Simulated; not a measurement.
YNi₂P₂:
Space group I4/mmm (No. 139); a = b = 3.8790 Å, c = 9.4126 Å, α = β = γ = 90.00°

| atom | site | symmetry | x | y | z |
|---|---|---|---|---|---|
| Y | 2a | 4/mmm | 0.0000 | 0.0000 | 0.0000 |
| Ni | 4d | -4m2 | 0.0000 | 0.5000 | 0.2500 |
| P | 4e | 4mm | 0.0000 | 0.0000 | 0.3764 |
(The calculation used a cell of 5 atoms; values per cell refer to that cell.)

Relaxed with PBE.

Task: Decompose the optical modes at the zone centre into irreducible representations, and say which are infrared and Raman allowed.

Result: Point group 4/mmm: Γ_opt = A1g + 2A2u + B1g + 2Eg + 2Eu. Infrared: A2u, Eu. Raman: A1g, B1g, Eg.

Task: Assign frequencies (DFPT, plane-wave PAW PBE).

Result: Eg 135, B1g 144, Eu 158, A2u 185, A2u 263, Eu 303, Eg 334, A1g 382 cm⁻¹.

Subscripts of B labels follow the axes of the standard setting.

The workflow started from a Materials Project entry (that database holds measured and hypothetical structures alike); the Crystallography Open Database files this formula in space group No. 139, but the cells were not matched. Its standing as an ambient phase is unchecked. The PBE relaxation kept the symmetry of its start; of distortions, only those at the zone centre were tested. The run is not spin-polarised. As this level gives no gap, phonon frequencies hold no LO–TO term and depend on the k-mesh and smearing (Fermi–Dirac, 0.1 eV here).

Potentials: the later of the program's two PAW sets.
